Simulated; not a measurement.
CdSiN$_{2}$ in space group R-3m (No. 166; Cd on 3a, Si on 3b, N on 6c) under volume change, the unnamed program at the r²SCAN level (PAW), shape and atoms relaxed at each volume.

```tsv
V (Å³/atom)	E − E(relaxed) (meV/atom)	P (GPa)	gap on the k-mesh (eV)
9.060	67.4	26.34	2.43
9.359	28.2	16.04	2.13
9.657	6.7	7.34	1.85
9.956	0.0	0.01	1.58
10.255	5.9	-6.16	1.31
10.554	22.4	-11.33	1.06
10.852	47.6	-15.64	0.81
```

### Question
What does a third-order Birch–Murnaghan fit give for V₀, B₀ and B′?

### Answer
V₀ = 9.96 Å³/atom, B₀ = 223 GPa, B′ = 4.7.

### Question
How does the gap respond to pressure near equilibrium?

### Answer
dE_g/d ln V ≈ -9.0 eV, so dE_g/dP = −(dE_g/d ln V)/B₀ ≈ 40 meV/GPa (for the gap sampled on this mesh).

The start of the workflow was typed in or built on a structure type; neither database checked (COD, Materials Project) lists it. Whether it is the stable phase at ambient conditions was not checked. Symmetry was held in the r²SCAN relaxation; its stability against distortions is not shown here. Spin–orbit coupling is left out wherever it is not named.

Potentials: the earlier of the program's two PAW sets. The files were generated under PBE; for other functionals the program regenerates the frozen cores, and for LDA and PBEsol the local potential too.
